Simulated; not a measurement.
**How far is this AlNi₂ from the hull?**

Theory: DFT PBE, scalar-relativistic, plane waves, PAW. Settings: cutoff 420 eV, Γ-centred meshes spaced at most about 0.3 Å⁻¹, and about 0.25 Å⁻¹ or finer for metals (2π included), Gaussian smearing. Spin is collinear in cells that carry moments; the others ran without spin or lost their moments.

Energies over the elements count from the elements' standard structures at the same level, with no fitted energy shifts.

All energies are static (0 K, no zero-point motion). The magnetic state reached may not be the lowest.

The competitors are the elements and 7 reference phases of this chemical system (from databases or known types: Al3Ni, Al3Ni2, Al3Ni5, Al4Ni3, AlNi, AlNi2, AlNi3), relaxed at the same level; other known phases may be missing.

The candidate was reached from: random cell.

```
Al Ni
1.0
     4.67401    0.00000    0.00000
     0.00000    4.67401    0.00000
     0.00000    0.00000    3.61836
Al Ni
2 4
Direct
  0.50000 0.50000 0.00000
  0.00000 0.00000 0.00000
  0.68323 0.81677 0.50000
  0.31677 0.18323 0.50000
  0.81677 0.31677 0.50000
  0.18323 0.68323 0.50000
```

Question: Where does it stand against these competitors?

Answer: Not stable. Its formation energy is -0.173 eV/atom. The lowest competing mixture at this composition is this:

```
 phase      space group             source  share of atoms  ΔE_f (eV/atom)
 AlNi3  Pm-3m (No. 221)  Materials Project          0.3333          -0.431
Al3Ni5    Cmmm (No. 65)  Materials Project          0.6667          -0.562
```

The mixture lies at -0.518 eV/atom, and the candidate lies 0.35 eV/atom above it. The candidate matches no cell in the subsets of the Crystallography Open Database and the Materials Project at hand. A phase this far over the hull is unlikely to be made.
